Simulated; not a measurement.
An input for a plane-wave PAW code:

```yaml
crystal:
  lattice:
    - [0.0, 4.2238682194, 4.2238682194]
    - [4.2238682194, 0.0, 4.2238682194]
    - [4.2238682194, 4.2238682194, 0.0]
  atoms:
    - { symbol: Ra, position: [0.75, 0.75, 0.75] }
    - { symbol: Ra, position: [0.5, 0.5, 0.5] }
    - { symbol: In, position: [0.0, 0.0, 0.0] }
    - { symbol: In, position: [0.25, 0.25, 0.25] }
basis:
  ecutwfc: 600
  ecutrho_ratio: 5
kpoints:
  mp_grid: { grid: [6, 6, 6] }
hamiltonian:
  xc: pbesol
scf:
  occupations: { method: gaussian, width: 0.05 }
output:
  forces: true
  stress: true
  eigenvalues: true
```

The structure was built from a prototype; whether the compound forms in it isn't claimed.

Q: What will the run give?

A: Pressure 0.0 GPa, gap on the mesh zero (metallic) (PBEsol, scalar-relativistic).

What the program printed, in part:

```
Pseudopotentials: kind: paw
Pseudopotential: Ra, paw, valence charge 20, recommended cutoff 540 eV (normal), Ra.paw
Pseudopotential: In, paw, valence charge 13, recommended cutoff 420 eV (normal), In.paw
Crystal: 4 atoms, lattice volume = 150.717 Å³
Basis set: ecut = 600 eV, 5029 PW (Γ), exchange–correlation on 108×108×108 points (8 copies of the dense FFT grid, shifted against one another)
Bands: 40, of which v1, the nominal top of the filled ones, is band 33 counted from 1 (32 counted from 0)
Symmetry: 48 space group operations
Space group: Fd-3m (ITA 227), of the structure as read, at distance tolerance 5.3e-5 Å
k-points: 16 of 216
Initial density: superposition of atomic densities (chi_scale 0.1, normalization cell, long waves kept (reshape's long-wave potential 0.00 eV rms))
Initial wavefunctions: pseudopotential atomic-orbital guess
Functional: x = pbesol(κ = 0.804, μ = 0.12346), c = pbesol(β = 0.046)
```

SCF trace (energy estimate counted from the last row):
| iteration | ΔE (eV) | density residual (eV) |
| --- | --- | --- |
| 1 | -2.480 | 7.01e0 |
| 2 | -0.721 | 2.17e0 |
| 3 | -0.064 | 2.18e-1 |
| 4 | -6.9e-04 | 2.50e-3 |
| 5 | -1.3e-04 | 2.15e-4 |
| 6 | -9.5e-05 | 1.48e-5 |
| 7 | 0.000 | 6.07e-7 |
| 8 | 0.000 | 4.55e-8 |

```
SCF 1 converged in 8 iterations: F = -41421.971481 eV  dr2 = 4.55e-8
SCF converged after 8 iterations
Free energy (F): -41421.971481 eV
E sigma→0 (E₀):  -41421.969395 eV
Entropy (-TS):   -0.004171 eV (-1.043 meV/atom)
Fermi energy:    10.850537 eV
--- Per-component energies (eV) ---
  E_band       = -1177.637045
  E_kinetic    = 1134.978239
  E_local      = -8148.093907  (includes V_loc(G=0)·N_el)
  E_nonlocal   = 1710.803890
  E_hartree    = 3079.515845
  E_xc         = -1616.067865
  E_vxc        = -592.436591  (∫ρ·V_xc dr)
  E_paw        = -30682.678361  (= ΣΔE_a)
  E_vpaw       = -1441.911108  (= ΣTr[D̂ρ^β])
  E_aug_tail   = 0.000468  (compensation charges beyond the density's cutoff)
  E_ewald      = -6901.333853
  E_core_change = 0.908234  (= ΣΔE_core)
  E_smearing   = -0.004171  (= −TS)
--- Forces (eV/Å), atoms counted from 1 ---
  atom   1  Ra     0.00000000     0.00000000     0.00000000
  atom   2  Ra     0.00000000     0.00000000     0.00000000
  atom   3  In     0.00000000     0.00000000     0.00000000
  atom   4  In     0.00000000     0.00000000     0.00000000
--- Stress (GPa, compression-positive) ---
        0.006300       0.000000       0.000000
        0.000000       0.006300       0.000000
        0.000000       0.000000       0.006300
  P = ⅓ Tr σ = 0.0063 GPa (0.063 kbar)
```

Total energies depend on the potentials used, so only differences within one code and one set of settings carry meaning.

These numbers lack spin–orbit coupling.

Timing: of two timed runs behind this (PBEsol single point; inputs of 4 atoms), the shorter needed 4.9 s of wall time and the longer 24 s, on 4 threads (processor not recorded). The program was a development build.
